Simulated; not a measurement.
# RbLiS: vacancy hop by nudged elastic band

input.yaml:

```yaml
crystal:
  lattice:
    - [8.769354, 0.0, 0.0]
    - [0.0, 8.769354, 0.0]
    - [0.0, 0.0, 7.190514]
  atoms:
    - { symbol: Li, position: [-0.00104147, -0.0041522, 0.00108473] }
    - { symbol: Li, position: [0.24762443, 0.2496064, 0.0034379] }
    - { symbol: S, position: [-0.0019964, 0.2465942, 0.18171171] }
    - { symbol: S, position: [0.25058529, -5.577e-05, 0.82161741] }
    - { symbol: Rb, position: [-0.00226425, 0.25053399, 0.65454067] }
    - { symbol: Rb, position: [0.25005081, -5.594e-05, 0.34175453] }
    - { symbol: Li, position: [-0.00289692, 0.50068898, 0.00090408] }
    - { symbol: Li, position: [0.25090418, 0.74766383, -0.00172612] }
    - { symbol: S, position: [-0.00227243, 0.7512078, 0.17419359] }
    - { symbol: S, position: [0.25112, 0.50147747, 0.8208884] }
    - { symbol: Rb, position: [-0.00215377, 0.74985795, 0.66070679] }
    - { symbol: Rb, position: [0.24919906, 0.49607751, 0.34377299] }
    - { symbol: Li, position: [0.49873549, -0.00322039, 0.00064843] }
    - { symbol: Li, position: [0.75534805, 0.24781015, -0.0036306] }
    - { symbol: S, position: [0.74309963, 0.00018792, 0.82012367] }
    - { symbol: Rb, position: [0.50430187, 0.25475799, 0.65980901] }
    - { symbol: Rb, position: [0.75165403, -0.00025101, 0.34223466] }
    - { symbol: Li, position: [0.50096315, 0.49449265, 0.0046369] }
    - { symbol: Li, position: [0.75151769, 0.75039787, -0.0001751] }
    - { symbol: S, position: [0.50109392, 0.74740352, 0.18005767] }
    - { symbol: S, position: [0.75293492, 0.49609734, 0.8219442] }
    - { symbol: Rb, position: [0.49957162, 0.74850479, 0.66118665] }
    - { symbol: Rb, position: [0.7492625, 0.49848462, 0.34241728] }
kpoints:
  mp_grid: { grid: [2, 2, 2] }
magnetization:
  spin_polarized: false
scf:
  occupations: { method: fermi_dirac, width: 0.05 }
hamiltonian:
  pseudopotentials: { kind: paw }
  xc: pbe
basis:
  ecutwfc: 420
neb:
  images: 3
  relax_end_points: true
  climbing: true
  f_tol: 0.05
  max_iterations: 40
  order_check: false
  final_atoms:
    - { symbol: Li, position: [-0.00104147, -0.0041522, 0.00108473] }
    - { symbol: Li, position: [0.24762443, 0.2496064, 0.0034379] }
    - { symbol: S, position: [-0.0019964, 0.2465942, 0.18171171] }
    - { symbol: S, position: [0.25058529, -5.577e-05, 0.82161741] }
    - { symbol: Rb, position: [-0.00226425, 0.25053399, 0.65454067] }
    - { symbol: Rb, position: [0.25005081, -5.594e-05, 0.34175453] }
    - { symbol: Li, position: [-0.00289692, 0.50068898, 0.00090408] }
    - { symbol: Li, position: [0.25090418, 0.74766383, -0.00172612] }
    - { symbol: S, position: [-0.00227243, 0.7512078, 0.17419359] }
    - { symbol: S, position: [0.50030272, 0.24872128, 1.17652241] }
    - { symbol: Rb, position: [-0.00215377, 0.74985795, 0.66070679] }
    - { symbol: Rb, position: [0.24919906, 0.49607751, 0.34377299] }
    - { symbol: Li, position: [0.49873549, -0.00322039, 0.00064843] }
    - { symbol: Li, position: [0.75534805, 0.24781015, -0.0036306] }
    - { symbol: S, position: [0.74309963, 0.00018792, 0.82012367] }
    - { symbol: Rb, position: [0.50430187, 0.25475799, 0.65980901] }
    - { symbol: Rb, position: [0.75165403, -0.00025101, 0.34223466] }
    - { symbol: Li, position: [0.50096315, 0.49449265, 0.0046369] }
    - { symbol: Li, position: [0.75151769, 0.75039787, -0.0001751] }
    - { symbol: S, position: [0.50109392, 0.74740352, 0.18005767] }
    - { symbol: S, position: [0.75293492, 0.49609734, 0.8219442] }
    - { symbol: Rb, position: [0.49957162, 0.74850479, 0.66118665] }
    - { symbol: Rb, position: [0.7492625, 0.49848462, 0.34241728] }
```

Run with:

```bash
dft run input.yaml --threads 4 --pin off --max-ram 8192MiB --backend cpu --events-out ev --progress --plain --runs-dir out
```

Origin of the cell: a database entry, scaled a little.

The cell is 2×2×1 cells of RbLiS with one S taken out; atom 10 (S) hops into the empty site, 4.03 Å away before the end points are relaxed. All atoms were shaken by about 0.02 Å first.

Output (shortened):

```
Warning: neb: disabling space-group detection — the band's intermediate images generally break the endpoint symmetry, so no spatial operation reduces the k-mesh or symmetrises the density, ex […]
Pseudopotentials: kind: paw
Pseudopotential: Li, paw, valence charge 3, recommended cutoff 420 eV (normal), Li.paw
Pseudopotential: S, paw, valence charge 6, recommended cutoff 420 eV (normal), S.paw
Pseudopotential: Rb, paw, valence charge 9, recommended cutoff 420 eV (normal), Rb.paw
Functional definition: PBE
  exchange = pbe_x(kappa = kappa, mu = beta*pi^2/3)
  correlation = pbe_c(beta = beta)
parallel-image band execution: 3 concurrent image workers
NEB image 0
Crystal: 23 atoms, lattice volume = 552.962 Å³
Basis set: ecut = 420 eV, 10769 PW (Γ), exchange–correlation on 120×120×100 points (8 copies of the dense FFT grid, shifted against one another)
[… 9 lines left out …]
Initial density: superposition of atomic densities (neutral atoms: chi_scale 0, normalization atom), corrected by the library's trained network
Functional: x = pbe(κ = 0.804, μ = 0.219515), c = pbe(β = 0.066725)
SCF iter   1: F=—  HF=-34114.717687 eV  Δρ=2.48e-3  dr2=1.68e-1  defer=20
SCF iter   2: F=—  HF=-34114.679489 eV  Δρ=1.55e-3  dr2=5.91e-2  defer=52
SCF iter   3: F=—  HF=-34114.660051 eV  Δρ=4.03e-4  dr2=1.71e-3  defer=52
SCF iter   4: F=—  HF=-34114.659751 eV  Δρ=1.09e-4  dr2=9.54e-5  defer=101
SCF iter   5: F=—  HF=-34114.659833 eV  Δρ=2.74e-5  dr2=5.70e-6  defer=101
SCF iter   6: F=—  HF=-34114.659836 eV  Δρ=7.42e-6  dr2=5.02e-7  defer=101
SCF iter   7: F=-34114.659837 eV  HF=-34114.659837 eV  Δρ=2.11e-6  dr2=4.29e-8
NEB iter   1: max|band force component| = 8.681e0 eV/Å  barrier→ = 7.4639 eV  barrier← = 7.4639 eV  Δτ_max = 0.1366 Å  (46 SCF iters)
NEB iter   2: max|band force component| = 4.807e0 eV/Å  barrier→ = 4.8185 eV  barrier← = 4.8185 eV  Δτ_max = 0.1766 Å  (24 SCF iters)
NEB iter   3: max|band force component| = 1.953e0 eV/Å  barrier→ = 3.2124 eV  barrier← = 3.2124 eV  Δτ_max = 0.1231 Å  (23 SCF iters)
NEB iter   4: max|band force component| = 6.797e-1 eV/Å  barrier→ = 2.7592 eV  barrier← = 2.7592 eV  Δτ_max = 0.0828 Å  (22 SCF iters)
NEB iter   5: max|band force component| = 1.718e-1 eV/Å  barrier→ = 2.6431 eV  barrier← = 2.6431 eV  CI = image 2  Δτ_max = 0.0306 Å  (22 SCF iters)
NEB iter   6: max|band force component| = 2.417e-2 eV/Å  barrier→ = 2.6291 eV  barrier← = 2.6292 eV  CI = image 2  Δτ_max = 0.0000 Å  (20 SCF iters)
--- NEB band (5 images, 6 band iterations, 157 SCF iterations, 41 more in tests of the images' electronic states and relaxations of end points) ---
  forward barrier  = 2.629145 eV
  backward barrier = 2.629156 eV
  lagrangian_above_aufbau_ev (what the smearing adds, to first order; not taken off the barriers): saddle image -0.025984 eV, end points -0.000022 and -0.000022 eV
  climbing image's point = of an order that was not read
  energies are F+E_penalty+E_count in eV, relative to image 0
  image     s (Å)  Δ vs image 0  max|band force component| (eV/Å)
      0    0.0000      0.000000                                 —
      1    1.1026      1.096871                          1.771e-2
  *   2    2.2049      2.629145                          2.417e-2
      3    3.3072      1.096925                          1.787e-2
      4    4.4098     -0.000010                                 —
```

The converged band:

```json
{"image": "0", "path over all atoms (Å)": "0.00", "ΔF (eV)": "0.000", "S x": "2.19", "y": "4.37", "z (Å)": "5.95"}
{"image": "1", "path over all atoms (Å)": "1.10", "ΔF (eV)": "1.097", "S x": "2.65", "y": "3.91", "z (Å)": "6.58"}
{"image": "2", "path over all atoms (Å)": "2.20", "ΔF (eV)": "2.629", "S x": "3.29", "y": "3.28", "z (Å)": "7.19"}
{"image": "3", "path over all atoms (Å)": "3.31", "ΔF (eV)": "1.097", "S x": "3.92", "y": "2.64", "z (Å)": "7.80"}
{"image": "4", "path over all atoms (Å)": "4.41", "ΔF (eV)": "0.000", "S x": "4.38", "y": "2.19", "z (Å)": "8.44"}
```

Highest image (2), forces in eV/Å:

```xyz
23
Lattice="8.769 0.000 0.000 0.000 8.769 0.000 0.000 0.000 7.191" Properties=species:S:1:pos:R:3:forces:R:3 pbc="T T T" image=2
Li   -0.096   -0.105    0.003   -0.004   -0.003    0.000
Li    1.774    1.765    0.003   -0.005   -0.005    0.000
S    -0.141    2.124    1.274   -0.020    0.004    0.013
S     2.133   -0.150    5.923    0.004   -0.020   -0.012
Rb    0.011    2.181    4.706   -0.001   -0.007   -0.004
Rb    2.189    0.003    2.491   -0.007   -0.001    0.004
Li   -0.012    4.352    0.074    0.010   -0.011   -0.006
Li    2.213    6.576    0.074    0.011   -0.010   -0.006
S     0.037    6.528    1.228   -0.007    0.007    0.024
S     3.286    3.278    7.194    0.000    0.000    0.000
Rb   -0.045    6.609    4.675   -0.001    0.001   -0.006
Rb    2.164    4.401    2.508    0.007   -0.007    0.006
Li    4.361   -0.020   -0.068   -0.011    0.010    0.006
Li    6.585    2.204   -0.068   -0.010    0.011    0.006
S     6.536    0.028    5.969    0.007   -0.007   -0.024
Rb    4.409    2.156    4.689   -0.007    0.007   -0.006
Rb    6.618   -0.053    2.521    0.001   -0.001    0.006
Li    4.799    4.791    0.003    0.005    0.005    0.000
Li    6.670    6.661    0.003    0.003    0.004    0.000
S     4.440    6.706    1.274   -0.004    0.020    0.013
S     6.715    4.432    5.923    0.020   -0.004   -0.013
Rb    4.384    6.554    4.706    0.007    0.001   -0.004
Rb    6.562    4.375    2.491    0.001    0.007    0.004
```

Barrier of this path: 2.63 eV forwards, 2.63 eV backwards, after 6 band iterations.

Caveats: the k mesh is coarse if the cell is a metal; a small cell with a neutral vacancy and no spin, whose shape can make like sites unlike; the cell is held at a rescaled volume, and strain moves barriers; the hop was drawn among near neighbours and need not be the easiest path; few images and a loose tolerance, and neither the top nor the ends were tested for their order.

It ran for 3.5 min on 4 threads of Arm Neoverse V1 (shared host), peak memory 2.3 GiB, from the program's own first density.
